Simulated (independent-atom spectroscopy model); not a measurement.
Yb₃InC: microprobe k-ratios

Material: Yb₃InC, density 8.263 g/cm³ (from a DFT-relaxed cell). Simulated microprobe data: single-scattering Monte Carlo (8000 tracks, Dirac elastic cross sections, Joy-Luo stopping), k-ratios against notional pure-element standards, absorption on the way out, no fluorescence or Coster-Kronig feeding. H to Be give no line. Absorption of lines under 1 keV comes from tables that are poor there, so their k-ratios are uncertain by tens of per cent; lines near an edge of the matrix are ill-defined too.

Beam 25 keV at normal incidence, take-off angle 52.5°.

```
 line  mass share (%)  k-ratio  k / mass fraction  escaping fraction  mean depth (nm)
Yb Lα            80.4    0.764               0.95               0.92              410
In Lα            17.8    0.137               0.77               0.61              480
 C Kα             1.9  0.00735               0.40               0.07              550
```

Run: 0.98 s of CPU time on 1 thread of Intel(R) Xeon(R) Processor @ 2.60GHz (shared host), peak memory 0.87 GiB. The time includes the standards where they had not yet been cached.
